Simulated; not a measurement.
## Calculated with an electronic-structure code: SrZrF₃, settings compared

Run with:

```bash
dft run input.yaml --threads 1 --pin off --max-ram 2560MiB --backend cpu --events-out ev --progress --plain --runs-dir out
```

input.yaml:

```yaml
crystal:
  lattice:
    - [4.302328, 0.0, 0.0]
    - [0.0, 4.302328, 0.0]
    - [0.0, 0.0, 4.302328]
  atoms:
    - { symbol: Sr, position: [0.0, 0.0, 0.0] }
    - { symbol: Zr, position: [0.5, 0.5, 0.5] }
    - { symbol: F, position: [0.0, 0.0, 0.5] }
    - { symbol: F, position: [0.5, 0.0, 0.0] }
    - { symbol: F, position: [0.0, 0.5, 0.0] }
  symmetry: { tolerance: 0.0003 }
kpoints:
  mp_grid: { grid: [4, 4, 4], shift: [0, 0, 0] }
magnetization:
  spin_polarized: false
scf:
  occupations: { method: fermi_dirac }
hamiltonian:
  pseudopotentials: { kind: paw }
  xc: pbe
basis:
  ecutwfc: 420
output:
  forces: true
  stress: true
  eigenvalues: true
```

Origin of the cell: a known structure type with other elements, at an estimated volume, so it need not be a known compound.

The smearing width isn't typed, so it takes its default of 0.1 eV.

Output of this run (shortened):

```
Pseudopotentials: kind: paw
Pseudopotential: Sr, paw, valence charge 10, recommended cutoff 420 eV (normal), Sr.paw
Pseudopotential: Zr, paw, valence charge 12, recommended cutoff 420 eV (normal), Zr.paw
Pseudopotential: F, paw, valence charge 7, recommended cutoff 420 eV (normal), F.paw
Functional definition: PBE
  exchange = pbe_x(kappa = kappa, mu = beta*pi^2/3)
  correlation = pbe_c(beta = beta)
Crystal: 5 atoms, lattice volume = 79.636 Å³
Basis set: ecut = 420 eV, 1551 PW (Γ), exchange–correlation on 60×60×60 points (8 copies of the dense FFT grid, shifted against one another)
Bands: 27, of which v1, the nominal top of the filled ones, is band 22 counted from 1 (21 counted from 0)
Symmetry: 48 space group operations
Space group: Pm-3m (ITA 221), of the structure as read, at distance tolerance 1.3e-3 Å
[… 7 lines left out …]
Initial density: superposition of atomic densities (neutral atoms: chi_scale 0, normalization atom), corrected by the library's trained network
Functional: x = pbe(κ = 0.804, μ = 0.219515), c = pbe(β = 0.066725)
SCF iter   1: F=—  HF=-10153.218449 eV  Δρ=2.81e-3  dr2=1.03e-2
SCF iter   2: F=—  HF=-10153.218933 eV  Δρ=1.74e-3  dr2=3.29e-3
SCF iter   3: F=—  HF=-10153.219255 eV  Δρ=1.05e-3  dr2=1.33e-3
SCF iter   4: F=—  HF=-10153.218983 eV  Δρ=3.00e-4  dr2=1.19e-4
SCF iter   5: F=—  HF=-10153.218990 eV  Δρ=1.11e-4  dr2=1.23e-5
SCF iter   6: F=—  HF=-10153.217554 eV  Δρ=4.06e-5  dr2=7.25e-7
SCF iter   7: F=-10153.217555 eV  HF=-10153.217555 eV  Δρ=6.93e-6  dr2=2.17e-8
SCF 1 converged in 7 iterations: F = -10153.217555 eV  dr2 = 2.17e-8
SCF converged after 7 iterations
Free energy (F): -10153.217555 eV
Harris-Foulkes:  -10153.217555 eV  (|F-HF|=2.53e-8)
Internal energy: -10152.978727 eV  (E = F + TS)
E sigma→0 (E₀):  -10153.098141 eV
Entropy (-TS):   -0.238828 eV (-47.766 meV/atom)
Fermi energy:    10.399424 eV
--- Per-component energies (eV) ---
  E_band       = -261.374100
  E_kinetic    = 1212.079067
  E_local      = -3044.881036  (includes V_loc(G=0)·N_el)
  E_nonlocal   = 509.535257
  E_hartree    = 1023.163957
  E_xc         = -576.938398
  E_vxc        = -663.172093  (∫ρ·V_xc dr)
  E_paw        = -6251.994903  (= ΣΔE_a)
  E_vpaw       = -321.267509  (= ΣTr[D̂ρ^β])
  E_aug_tail   = 0.006204  (compensation charges beyond the density's cutoff)
  E_ewald      = -3023.948875
  E_smearing   = -0.238828  (= −TS)
  Σ components = -10153.217555   (vs F -10153.217555, Δ=0.00e0)
--- Forces (eV/Å), atoms counted from 1 ---
  atom   1  Sr    -0.000000    -0.000000    -0.000000
  atom   2  Zr     0.000000    -0.000000    -0.000000
  atom   3  F      0.000000     0.000000     0.000000
  atom   4  F      0.000000    -0.000000     0.000000
  atom   5  F      0.000000     0.000000     0.000000
  max |Σ_I F_I| component: 0.0 eV/Å
--- Stress (GPa, compression-positive) ---
       22.646146       0.000000      -0.000000
        0.000000      22.646146       0.000000
        0.000000       0.000000      22.646146
  P = ⅓ Tr σ = 22.6461 GPa (226.461 kbar)
```

The same input was run again with these changes:

1. `scf.occupations.width` default → 0.3
2. `hamiltonian.hubbard` default → { sites: [{ species: Zr, l: d, u_eff: 1.0 }], double_counting: fll }; `scf.convergence.dr2_threshold` default → 0.0001; `basis.ecutwfc` 420 → "300 eV"
3. `kpoints.mp_grid.grid` [4, 4, 4] → [3, 3, 3]
4. `basis.ecutwfc` 420 → "40 Ry/bohr"; `scf.max_iter` default → 75

| run | end | SCF iterations | P (GPa) | max force component (eV/Å) | gap on mesh (eV) | moment (μB) | ΔE(σ→0) (meV/atom) |
| --- | --- | --- | --- | --- | --- | --- | --- |
| base | converged | 7 | 22.65 | 0.000 | – | – | 0 |
| 1 | converged | 8 | 23.62 | 0.000 | – | – | -32.65 |
| 2 | converged | 8 | 23.47 | 0.000 | – | – | – |
| 3 | converged | 8 | 22.70 | 0.000 | – | – | 16.91 |
| 4 | input refused | 0 | – | – | – | – | – |

Energies are compared only where functional, datasets, charge and starting cell are the same.

Not properties of the system: run 1 (too coarse or loose: `scf.occupations.width` = 0.3), run 2 (too coarse or loose: `scf.convergence.dr2_threshold` = 0.0001, `basis.ecutwfc` = "300 eV"), run 3 (too coarse or loose: `kpoints.mp_grid.grid` = [3, 3, 3]).

Caveats of the base run: no moments, though an odd count or open d shells may carry them; the k mesh is coarse if the cell is a metal.

Run 1: wide smearing.
Run 2: the SCF threshold is loose for forces; the cutoff lies below the datasets' advice.

The base run ran for 2.8 s on 1 thread of Arm Neoverse N1, on a shared host, peak memory 0.31 GiB, from the program's own first density.
